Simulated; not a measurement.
Input file for the program:

Input:
```yaml
crystal:
  lattice:
    - [4.6301870021, 0.0, 0.0]
    - [0.0, 4.6301870021, 0.0]
    - [0.0, 0.0, 3.0882437144]
  atoms:
    - { symbol: Zn, position: [0.0, 0.0, 0.0] }
    - { symbol: Zn, position: [0.5, 0.5, 0.5] }
    - { symbol: F, position: [0.3032851059, 0.3032851059, 0.0] }
    - { symbol: F, position: [0.1967148941, 0.8032851059, 0.5] }
    - { symbol: F, position: [0.6967148941, 0.6967148941, 0.0] }
    - { symbol: F, position: [0.8032851059, 0.1967148941, 0.5] }
kpoints:
  mp_grid: { grid: [6, 6, 9] }
  band_path:
    path:
      - [[0.0, 0.0, 0.0], [0.0, 0.5, 0.0], [0.5, 0.5, 0.0], [0.0, 0.0, 0.0], [0.0, 0.0, 0.5], [0.0, 0.5, 0.5], [0.5, 0.5, 0.5], [0.0, 0.0, 0.5]]  # Γ-X-M-Γ-Z-R-A-Z
      - [[0.0, 0.5, 0.0], [0.0, 0.5, 0.5]]  # X-R
      - [[0.5, 0.5, 0.0], [0.5, 0.5, 0.5]]  # M-A
      - [VBM, CBM]
    npoints: 12
basis: { xc_grid: 2 }
hamiltonian:
  xc: lda
  pseudopotentials: { kind: paw }
scf:
  n_extra_bands: 12
  convergence: { dr2_threshold: 0.0000000001 }
  occupations: { method: fixed }
checkpoint: { write: static.run }
output:
  forces: true
  stress: true
  eigenvalues: true
  cutoff_correction: 700 eV
  dos:
    e_range: [-15.0, 12.0]
    de: 0.05
    nscf_kmesh: { grid: [9, 9, 14] }
    projected: { site_lists: { cell: [F, Zn] } }
```

Output (shortened):

```
Pseudopotential: Zn, paw, valence charge 12
Pseudopotential: F, paw, valence charge 7
Functional definition: SPW92
Crystal: 6 atoms, lattice volume = 66.208 Å³
Basis set: ecut = 420 eV, 1259 PW (Γ), exchange–correlation on 64×64×48 points (8 copies of the dense FFT grid, shifted against one another)
Bands: 38, of which v1, the nominal top of the filled ones, is band 26 counted from 1 (25 counted from 0)
Symmetry: 16 space group operations
Space group: P42/mnm (ITA 136), of the structure as read, at distance tolerance 4.0e-5 Å
k-points: 50 of 324
SCF iter   1: F=—  HF=-9670.350775 eV  |F-HF|=—  |Δ(HF+E_count)|=         —  Δρ=2.32e-2  dr2=2.37e-1  ethr=1.77e-3  ⟨swp⟩=5.1  Hψ=6961  notcnv=0  defer=491
preconditioner: auto → Resta (q_TF=auto, 2.621 Å⁻¹)
SCF iter   2: F=—  HF=-9670.279057 eV  |F-HF|=—  |Δ(HF+E_count)|=   7.17e-2  Δρ=4.74e-3  dr2=4.83e-3  ethr=4.55e-4  ⟨swp⟩=2.9  Hψ=3670  notcnv=0  defer=498
SCF iter   3: F=—  HF=-9670.277929 eV  |F-HF|=—  |Δ(HF+E_count)|=   1.13e-3  Δρ=2.38e-3  dr2=1.85e-3  ethr=9.30e-6  ⟨swp⟩=2.0  Hψ=1641  notcnv=0  defer=499
SCF iter   4: F=—  HF=-9670.277382 eV  |F-HF|=—  |Δ(HF+E_count)|=   5.47e-4  Δρ=2.00e-4  dr2=1.37e-5  ethr=3.56e-6  ⟨swp⟩=1.9  Hψ=1679  notcnv=0  defer=402
SCF iter   5: F=—  HF=-9670.277395 eV  |F-HF|=—  |Δ(HF+E_count)|=   1.30e-5  Δρ=6.32e-5  dr2=1.91e-6  ethr=2.64e-8  ⟨swp⟩=2.0  Hψ=2638  notcnv=0  defer=360
SCF iter   6: F=—  HF=-9670.277393 eV  |F-HF|=—  |Δ(HF+E_count)|=   1.28e-6  Δρ=5.32e-5  dr2=1.16e-6  ethr=3.67e-9  ⟨swp⟩=2.0  Hψ=2640  notcnv=0  defer=360
SCF iter   7: F=—  HF=-9670.277393 eV  |F-HF|=—  |Δ(HF+E_count)|=   4.76e-7  Δρ=1.10e-5  dr2=6.54e-8  ethr=2.24e-9  ⟨swp⟩=2.1  Hψ=2445  notcnv=0  defer=360
SCF iter   8: F=—  HF=-9670.277393 eV  |F-HF|=—  |Δ(HF+E_count)|=   1.37e-8  Δρ=2.84e-6  dr2=5.89e-9  ethr=1.26e-10  ⟨swp⟩=2.0  Hψ=2566  notcnv=0  defer=360
SCF iter  10: F=-9670.277393 eV  HF=-9670.277393 eV  |F-HF|=0.00e0  |Δ(HF+E_count)|=  1.82e-11  Δρ=5.66e-8  dr2=2.53e-12  ethr=1.00e-12  ⟨swp⟩=9.8  Hψ=10268  notcnv=0
SCF 1 converged in 10 iterations: F = -9670.277393 eV  dr2 = 2.53e-12
NSCF: frozen V_eff on 40 k-points
NSCF: frozen V_eff on 40 k-points
NSCF: frozen V_eff on 40 k-points
NSCF: frozen V_eff on 40 k-points
NSCF: frozen V_eff on 11 k-points
NSCF: frozen V_eff on 5 k-points
NSCF: frozen V_eff on 5 k-points
NSCF: frozen V_eff on 5 k-points
NSCF: frozen V_eff on 5 k-points
NSCF: frozen V_eff on 5 k-points
NSCF: frozen V_eff on 124 k-points
NSCF: frozen V_eff on 120 k-points
SCF converged after 10 iterations
Free energy (F): -9670.277393 eV
Harris-Foulkes:  -9670.277393 eV  (|F-HF|=0.00e0)
Internal energy: -9670.277393 eV  (E = F + TS)
E sigma→0 (E₀):  -9670.277393 eV
Estimated correction to a cutoff of 700 eV: -0.041445 eV
Fermi energy:    4.011277 eV
--- Per-component energies (eV) ---
  E_band       = -98.723118
  E_kinetic    = 1083.982533
  E_local      = -5669.336897  (includes V_loc(G=0)·N_el)
  E_nonlocal   = 1558.127157
  E_hartree    = 2264.822629
  E_xc         = -578.330779
  E_vxc        = -505.346794  (∫ρ·V_xc dr)
  E_paw        = -4281.454979  (= ΣΔE_a)
  E_vpaw       = -1095.801860  (= ΣTr[D̂ρ^β])
  E_aug_tail   = 0.007484  (compensation charges beyond the density's cutoff)
  E_ewald      = -4051.661831
  E_core_change = 3.567290  (= ΣΔE_core)
  E_smearing   =  0.000000  (= −TS)
  E_closure    = 0.000000  (closes the sum)
  Σ components = -9670.277393   (vs F -9670.277393, Δ=0.00e0)
  [band-id]    e_kinetic+e_local+e_nonlocal+2·e_hartree+e_vxc+e_vpaw+e_augmentation_tail = -98.723119   (vs E_band -98.723118, Δ=-1.32e-6)
--- Forces (eV/Å), atoms counted from 1 ---
  atom   1  Zn     0.00000000     0.00000000     0.00000000
  atom   2  Zn     0.00000000     0.00000000     0.00000000
  atom   3  F     -0.00024678    -0.00024678     0.00000000
  atom   4  F      0.00024678    -0.00024678     0.00000000
  atom   5  F      0.00024678     0.00024678     0.00000000
  atom   6  F     -0.00024678     0.00024678     0.00000000
  max |Σ_I F_I| component: 5.42e-19 eV/Å
--- Stress (GPa, compression-positive) ---
       -0.017861       0.000000       0.000000
        0.000000      -0.017861       0.000000
        0.000000       0.000000      -0.016450
  P = ⅓ Tr σ = -0.0174 GPa (-0.174 kbar)
--- Band table (eV; the first three rows and the last of 50) ---
  k-point 0: bands = ["-17.8949", "-16.9689", "-16.9689", "-16.9259", "-2.7584", "-1.7662", "-0.9432", "-0.9164", "-0.9164", "0.2610", "0.2610", "0.4138", "0.7467", "0.8285", "0.8665", "0.8665", "0.9205", "1.3995", "1.7160", "2.2560", "2.2706", "2.2706", …
  k-point 1: bands = ["-17.8465", "-16.9624", "-16.9624", "-16.9316", "-2.6536", "-1.7232", "-0.9545", "-0.9545", "-0.8624", "0.0497", "0.3801", "0.3801", "0.6337", "0.7768", "0.7768", "0.8293", "0.9248", "1.4990", "1.6478", "2.2400", "2.3014", "2.3014", …
  k-point 2: bands = ["-17.7119", "-16.9568", "-16.9458", "-16.9458", "-2.3616", "-1.6142", "-0.9827", "-0.9827", "-0.6305", "-0.5424", "0.1727", "0.5267", "0.5267", "0.6295", "0.6295", "0.8131", "0.9159", "1.2380", "1.9943", "2.1965", "2.3521", "2.3521", …
  k-point 49: bands = ["-17.1749", "-17.1749", "-16.9609", "-16.9609", "-1.9967", "-1.9967", "-1.1762", "-1.1762", "-0.7836", "-0.7836", "-0.3361", "-0.3361", "0.5671", "0.5671", "0.9887", "0.9887", "1.2470", "1.2470", "2.2522", "2.2522", "2.3457", "2.3457", …
```

Cost: very roughly 40 core-seconds on shared cores.

Space group P4_2/mnm (rutile). Symmetry was held in the LDA relaxation.

Potentials: the later of the program's two PAW sets.

The program is a plane-wave DFT code.
